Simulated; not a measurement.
The relaxed structure here is a generated cell of Ir: the first start was made by a random draw of sites in a space group, and the end was not matched to a known phase here, so it may be hypothetical. Known forms of Ir include space group No. 225.

The end point of a relaxation of Ir. All values below come from PBEsol (plane waves to 420 eV, PAW, scalar-relativistic).

```
CELL_PARAMETERS angstrom
      2.71921     0.00000     0.00000
     -1.35960     2.35490     0.00000
      0.00000     0.00000     4.40801
ATOMIC_POSITIONS crystal
  Ir 0.33333 0.66667 0.75000
  Ir 0.66667 0.33333 0.25000
```

Q: Determine the symmetry and give the standard cell with its independent sites.

A: Space group P6₃/mmc (No. 194); a = b = 2.719 Å, c = 4.408 Å, α = β = 90.00°, γ = 120.00°

| atom | site | symmetry | x | y | z |
|---|---|---|---|---|---|
| Ir | 2d | -6m2 | 0.6667 | 0.3333 | 0.2500 |

This is the hcp (Mg type).

Q: Give the shortest distances between elements (the closest pairs, up to four, under 3.6 Å).

A: Ir–Ir 2.71 Å.

| Item | Value |
|---|---|
| Volume per atom | 14.11 Å³ |
| Density | 22.62 g/cm³ |
| Band gap | zero (metallic) |
| Density of states at the Fermi level | about 1.1 states/eV/atom (0.05 eV Fermi–Dirac broadening, 20×20×11 k-mesh) |

No spin polarisation in the result.

The disturbed start had no symmetry beyond inversion (P-1), so the hexagonal symmetry was found by the relaxation. Distortions that need more than two atoms in the cell were not open to it.

It was reached from a disturbed copy of a P6/mmm (No. 191) cell (AFLOW prototype A_hP1_191_a (A_f, as in Sn)), against which it lies -0.56 eV/atom.
